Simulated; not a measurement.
## CmSn3, relaxed from a AuCu3-type start to space group P4/mmm (read at 0.02 Å)

Method: PBE+U (U_eff = 4 eV on Cm 5f), scalar-relativistic; collinear spin; PAW, 420 eV, Γ-centred 6×6×3 mesh, 0.05 eV Gaussian smearing. The datasets are the program's generated set soft_2.

```yaml
crystal:
  lattice:
    - [4.82363, 0.00000, 0.00000]
    - [0.00000, 4.82363, 0.00000]
    - [0.00000, 0.00000, 9.29901]
  atoms:
    - { symbol: Cm, position: [0.00000, 0.00000, 0.00000] }
    - { symbol: Sn, position: [0.00000, 0.50000, 0.25000] }
    - { symbol: Sn, position: [0.50000, 0.50000, 0.00000] }
    - { symbol: Sn, position: [0.50000, 0.00000, 0.25000] }
    - { symbol: Cm, position: [0.00000, 0.00000, 0.50000] }
    - { symbol: Sn, position: [0.00000, 0.50000, 0.75000] }
    - { symbol: Sn, position: [0.50000, 0.50000, 0.50000] }
    - { symbol: Sn, position: [0.50000, 0.00000, 0.75000] }
```

The cell came from substitution into a structure type; no database entry of this phase was matched, which doesn't show that none exists.

Magnetic state: antiferromagnetic, site spin moments Cm 7.04, -7.04 μB.

Which orbitals carry the states at the Fermi level, and how many states are there?

Within 0.1 eV of it: Sn 5p 57 %, Cm 6d 23 %, Sn 5s 12 % (shares among the projected shells; no valence p shell of Cm is among them). The density of states at the Fermi level is about 4.6 states/eV per cell, averaged over 0.3 eV.

Density of states (tetrahedra, averaged over 0.3 eV; states/eV per cell of 8 atoms; energy in eV from the Fermi level; projections on Löwdin-orthogonalised atomic orbitals, summed over sites):

```csv
E,total,Sn 5p,Cm 5f up,Cm 5f down,Cm 6d down,Cm 6d up,Sn 5s
-6.70,3.8,0.6,0.3,0.3,0.2,0.2,2.2
-6.40,3.4,0.4,0.5,0.5,0.2,0.2,1.6
-6.10,26.5,0.4,12.4,12.4,0.1,0.1,1.1
-5.80,20.1,0.5,9.1,9.1,0.2,0.2,1.1
-5.50,2.7,0.3,0.5,0.5,0.1,0.1,1.1
-5.20,1.5,0.1,0.2,0.2,0.1,0.1,0.8
-4.90,0.6,0.1,0.0,0.0,0.0,0.0,0.3
-4.60,0.3,0.2,0.0,0.0,0.0,0.0,0.0
-4.30,1.6,1.1,0.0,0.0,0.1,0.1,0.1
-4.00,3.1,2.1,0.0,0.0,0.2,0.2,0.2
-3.70,2.6,1.7,0.0,0.0,0.1,0.1,0.2
-3.40,3.2,2.3,0.0,0.0,0.2,0.2,0.3
-3.10,4.5,3.3,0.0,0.0,0.3,0.3,0.3
-2.80,6.3,4.6,0.0,0.0,0.6,0.6,0.3
-2.50,5.6,3.8,0.0,0.0,0.7,0.7,0.3
-2.20,5.4,3.4,0.0,0.0,0.8,0.8,0.3
-1.90,5.1,3.1,0.0,0.0,0.7,0.7,0.4
-1.60,4.8,2.8,0.0,0.0,0.6,0.6,0.5
-1.30,3.8,2.2,0.0,0.0,0.4,0.4,0.5
-1.00,5.0,2.8,0.0,0.0,0.6,0.6,0.7
-0.70,2.1,1.2,0.0,0.0,0.2,0.2,0.2
-0.40,3.4,2.0,0.1,0.1,0.4,0.4,0.3
-0.10,4.1,2.3,0.1,0.1,0.5,0.5,0.5
0.20,5.0,2.7,0.1,0.1,0.6,0.6,0.5
0.50,5.5,2.8,0.2,0.2,0.7,0.7,0.6
0.80,5.7,2.6,0.3,0.3,0.7,0.7,0.6
1.10,5.8,2.3,0.4,0.4,0.7,0.7,0.5
1.40,5.9,1.9,0.7,0.7,0.8,0.8,0.4
1.70,10.9,1.9,2.6,2.6,1.3,1.3,0.4
2.00,31.4,1.6,12.4,12.4,1.7,1.7,0.5
2.30,15.5,2.4,4.2,4.2,1.7,1.7,0.7
2.60,8.7,2.3,0.8,0.8,1.7,1.7,0.6
2.90,8.5,3.1,0.4,0.4,1.6,1.6,0.6
3.20,9.7,4.0,0.2,0.2,1.7,1.7,0.6
3.50,6.7,2.9,0.1,0.1,1.1,1.1,0.4
3.80,6.8,3.1,0.1,0.1,0.9,0.9,0.5
4.10,7.0,3.6,0.1,0.1,0.8,0.8,0.4
```

No spin–orbit coupling, a notable omission for heavy elements. The run wasn't fully tested for a lower electronic state. Site moments are of spin, integrated over atomic spheres.

The run behind this (8 atoms in its input, 2 SCF iterations) took 3.8 min on 2 threads (processor not recorded). The program was a development build.
